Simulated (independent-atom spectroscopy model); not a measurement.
# Data sheet for La₂I₅ from an independent-atom model

Density 5.476 g/cm³ (from a cell in the Crystallography Open Database); formula mass 912 g/mol; mass fractions La 30.5 %, I 69.5 %.

**Photon attenuation.** Mixture-rule values, computed from tabulated elemental coefficients (Elam et al. 2002): photoabsorption, coherent and incoherent scattering.

| hν (keV) | μ/ρ (cm²/g) | half-value layer (mm) | photo (%) | coherent (%) | incoherent (%) |
| --- | --- | --- | --- | --- | --- |
| 2.65 | 1079 | 0.00117 | 99.4 | 0.6 | 0.0 |
| 6.09 | 598.3 | 0.00212 | 99.3 | 0.7 | 0.0 |
| 8.048 | 305.8 | 0.00414 | 98.8 | 1.1 | 0.0 |
| 17.48 | 38.98 | 0.0325 | 95.7 | 4.0 | 0.2 |
| 50 | 12.98 | 0.0975 | 96.4 | 2.7 | 0.8 |
| 88.5 | 2.839 | 0.446 | 91.3 | 4.8 | 3.9 |
| 300 | 0.1829 | 6.92 | 45.0 | 8.1 | 46.9 |
| 356 | 0.1434 | 8.82 | 36.1 | 7.5 | 56.4 |
| 511 | 0.09641 | 13.1 | 21.1 | 5.5 | 73.4 |
| 661.7 | 0.07769 | 16.3 | 14.1 | 4.1 | 81.8 |

**Electron-excited X-ray lines.** Simulated for a thin foil from relativistic binary-encounter-Bethe cross sections with tabulated yields, Coster-Kronig feeding and branching; no absorption or detector response. Only a fixed set of main lines is modelled (Kα, Kβ; from Sc Lℓ, Lη, Lα, Lβ1-4,6,15, Lγ1-3; from Gd Mα and Mβ, which are rough), and Siegbahn partners within 80 eV are merged at their weighted mean. Lines under 0.5 % are left out.

Conditions: 200 keV beam, spectrum up to 20 keV.

```
energy (keV)  assignment  relative intensity
       3.485        I Lℓ                 3.8
       3.780        I Lη                 1.3
       3.936     I Lα1,2               100.0
       4.121       La Lℓ                 1.6
       4.221       I Lβ1                45.0
       4.292     I Lβ3,4                18.5
       4.371       I Lβ6                0.81
       4.508    I Lβ2,15                14.0
       4.649    La Lα1,2                40.7
       4.803       I Lγ1                 6.4
       5.042      La Lβ1                18.0
       5.062      La Lβ4                 2.8
       5.065     I Lγ2,3                 4.0
       5.143      La Lβ3                 4.2
       5.384   La Lβ2,15                 6.7
       5.792      La Lγ1                 3.0
       6.069    La Lγ2,3                 1.6
```

**Photoelectron survey.** Simulated without chemical shifts from Dirac-Slater cross sections, dipole angular factors and TPP-2M paths; analyser transmission is flat. The TPP-2M gap parameter is set to 0, which shortens the paths if the solid is an insulator. At this photon energy non-dipole terms are ignored and TPP-2M is extrapolated. Listed are full shells bound by more than 14 eV, with kinetic energy above 150 eV and area above 1 % of the strongest (a doublet is listed only if both partners pass the cuts on binding and kinetic energy, and then whole if its stronger partner passes 1 %); Auger lines and the 2s levels of N, O and F are left out, and shallow levels are bands in real solids.

Conditions: photon energy 5414.7 eV, 45° between source and analyser.

| binding energy (eV) | assignment | relative intensity |
| --- | --- | --- |
| 48.9 | I 4d5/2 | 4.5 |
| 50.6 | I 4d3/2 | 3.2 |
| 102.5 | La 4d5/2 | 3.2 |
| 105.3 | La 4d3/2 | 2.3 |
| 123.0 | I 4p | 17.3 |
| 186.0 | I 4s | 6.6 |
| 196.0 | La 4p3/2 | 6.2 |
| 205.8 | La 4p1/2 | 3.5 |
| 274.7 | La 4s | 3.3 |
| 619.3 | I 3d5/2 | 26.7 |
| 630.8 | I 3d3/2 | 18.9 |
| 836.0 | La 3d5/2 | 16.0 |
| 853.0 | La 3d3/2 | 11.4 |
| 875.0 | I 3p3/2 | 51.3 |
| 931.0 | I 3p1/2 | 28.4 |
| 1072.0 | I 3s | 25.4 |
| 1128.0 | La 3p3/2 | 25.3 |
| 1209.0 | La 3p1/2 | 13.9 |
| 1362.0 | La 3s | 11.5 |
| 4557.0 | I 2p3/2 | 100.0 |
| 4852.0 | I 2p1/2 | 41.6 |
| 5188.0 | I 2s | 12.1 |
